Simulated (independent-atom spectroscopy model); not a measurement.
## Electron backscattering and penetration of Pr₃MgNi₁₄

Material: Pr₃MgNi₁₄, density 8.114 g/cm³ (from a DFT-relaxed cell). Monte Carlo simulation with 6000 electron tracks, free-atom Dirac elastic cross sections and the Joy-Luo stopping power; no straggling, secondaries or channelling.

Beam tilt 60° from the normal.

| beam (keV) | backscatter coefficient | mean exit energy / beam energy | depth holding 99 % of tracks (nm) | median deposition depth (nm) | radius holding 90 % of exits (nm) |
| --- | --- | --- | --- | --- | --- |
| 7 | 0.52 | 0.77 | 180 | 46 | 110 |
| 15 | 0.54 | 0.79 | 620 | 160 | 380 |
| 20 | 0.54 | 0.79 | 990 | 260 | 600 |

Run: 0.77 s of CPU time on 1 thread of Intel(R) Xeon(R) Processor @ 2.60GHz (shared host), peak memory 0.87 GiB.
